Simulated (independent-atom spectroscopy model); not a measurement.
# SrCd₂Ge₂: ion backscattering

Material: SrCd₂Ge₂, density 6.285 g/cm³ (from a cell in the Crystallography Open Database). Simulated ion backscattering from a thin film (Rutherford cross sections with L'Ecuyer screening, mean atomic weights, no energy loss or resonances); ideal resolution, and atoms about as light as the ion give no peak.

Input settings:

```yaml
task: "rbs"
elements: ["Sr", "Cd", "Ge"]
counts: [1, 2, 2]
density: 6.285   # g/cm^3
ion: "He"
ion_energy: 1.0   # MeV
scattering_angle: 150   # deg
```

Conditions: 1 MeV ⁴He ions, scattering angle 150°.

```csv
energy (keV),assignment,relative intensity,kinematic factor,cross section (b/sr)
814,Ge,44.6,0.8139,6.00
843,Sr,31.4,0.8431,8.46
876,Cd,100.0,0.8755,13.4
```

Question: How do the shares of the listed intensity compare with the atomic fractions?

Answer: Cd: 56.8 % of the intensity, 40.0 % of the atoms; Ge: 25.3 % of the intensity, 40.0 % of the atoms; Sr: 17.9 % of the intensity, 20.0 % of the atoms. The Rutherford cross section grows roughly as Z².
